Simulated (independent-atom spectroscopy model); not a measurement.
# X-ray reflectivity of Bi₂Se₃ / ZnSe / BN / V / Si

Calculated: specular X-ray reflectivity by Parratt recursion with Névot-Croce roughness and Henke factors; no beam divergence or background; θ is the grazing angle of incidence, not 2θ. Photon energy 10000 eV; layers from the top.

```tsv
layer	density (g/cm³)	thickness (nm)	roughness of its top (nm)
Bi₂Se₃	6.82	7.02	0.82
ZnSe	4.85	1.85	0.26
BN	2.04	41.4	0.49
V	5.93	36	0.88
Si	2.33	substrate	0.35
```

(θ (°), log₁₀ R): (0.060, -0.01), (0.070, -0.02), (0.080, -0.02), (0.090, -0.02), (0.100, -0.02), (0.110, -0.03), (0.120, -0.03), (0.130, -0.03), (0.140, -0.04), (0.150, -0.04), (0.160, -0.05), (0.170, -0.06), (0.180, -0.05), (0.190, -0.06), (0.200, -0.10), (0.210, -0.56), (0.220, -0.07), (0.230, -0.08), (0.240, -0.13), (0.250, -0.34), (0.260, -0.46), (0.270, -0.15), (0.280, -0.23), (0.290, -0.42), (0.300, -0.68), (0.310, -1.35), (0.320, -0.64), (0.330, -0.65), (0.340, -0.73), (0.350, -0.74), (0.360, -1.04), (0.370, -2.00), (0.380, -1.28), (0.390, -1.14), (0.400, -1.33), (0.410, -1.36), (0.420, -1.39), (0.430, -1.91), (0.440, -3.20), (0.450, -1.83)

The reflectivity stays below one half from 0.29° on. Away from its ends the grid shows 5 minima deeper than 0.02 in log₁₀ R, and log₁₀ R is -1.8 at 0.45°.
